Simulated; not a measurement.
Task: AlBRu$_{3}$ (cubic perovskite, space group No. 221) is relaxed with the unnamed program at the PBE level (PAW). What lattice parameters of the conventional cell result?

Result: a = 4.051 Å.

Task: Is it a metal or does it have a gap at this level?

Result: No gap at this level.

Space group Pm-3m (cubic perovskite). The start of the workflow was typed in or built on a structure type; neither database checked (COD, Materials Project) lists it. Its standing as an ambient phase is unchecked. Symmetry was held in the PBE relaxation; its stability against distortions is not shown here. The run is not spin-polarised. Spin–orbit coupling is left out wherever it is not named.

Potentials: the earlier of the program's two PAW sets.
